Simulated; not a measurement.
**Question.** BaMg2Sb2 in space group P-3m1 (No. 164; Ba on 1a, Mg on 2d, Sb on 2d) is relaxed with PBE in a plane-wave PAW code. What lattice parameters of the conventional cell result?

**Answer.** a = 4.813 Å, c = 8.191 Å.

**Question.** Give the free coordinates with the occupied sites.

**Answer.** In one choice of origin and axes:

```tsv
atom	site	symmetry	x	y	z
Ba	1a	-3m.	0.0000	0.0000	0.0000
Mg	2d	3m.	0.6667	0.3333	0.3762
Sb	2d	3m.	0.3333	0.6667	0.2673
```

**Question.** Is it a metal or does it have a gap at this level?

**Answer.** A gap of 0.90 eV, indirect.

The first step of the workflow began from a Materials Project structure, measured or hypothetical; the Crystallography Open Database files this formula in space group No. 164, but the cells were not matched. Whether it is the stable phase at ambient conditions was not checked. Symmetry was held in the PBE relaxation; its stability against distortions is not shown here. Scalar-relativistic: spin–orbit coupling is off unless named, which matters more the heavier the elements.

Potentials: the later of the program's two PAW sets.
